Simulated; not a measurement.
# A decomposition energy, worked out: ZnGaP

Computed with DFT PBE, scalar-relativistic, plane waves, PAW. All cells share a 420 eV cutoff and Γ-centred k meshes spaced at most about 0.3 Å⁻¹ (about 0.25 or finer for metals, 2π included). No spin polarisation.

Formation energies are uncorrected and refer to the elements' standard structures at the same level. The references include black phosphorus.

Temperature and zero-point effects are left out. The reference form of P is held partly by dispersion forces, which this level lacks.

A trial structure of ZnGaP (reached from: CaGaSi type (P-6m2); relaxed: space group P-6m2 (No. 187), a = 4.016 Å, c = 4.404 Å) has a formation energy of 0.043 eV/atom. At its composition the lowest mixture among the elements and 5 reference phases computed alike (others may be missing) consists of these:

```tsv
phase	source	ΔE_f (eV/atom)
Zn (solid)	element	-0.004
GaP (F-43m)	Materials Project	-0.432
```

The lowest database cell of Zn (-0.004) lies slightly below the reference, hence the non-zero entry.

Problem. Write the balanced decomposition and find its energy per atom, per formula unit and per mole of formula units.

Solution. Balancing Zn, Ga and P gives ZnGaP → Zn + GaP. The left side holds 3 atoms, and the products take 1/3 (Zn) and 2/3 (GaP) of them. The mixture therefore lies at 1/3 × (-0.004) + 2/3 × (-0.432) = -0.289 eV/atom. The reaction energy is -0.289 − (0.043) = -0.332 eV/atom. Times 3 atoms that is -0.996 eV per ZnGaP, and times 96.485 it is -96 kJ per mole of ZnGaP. Decomposition is downhill, so the trial structure is unstable against this mixture.
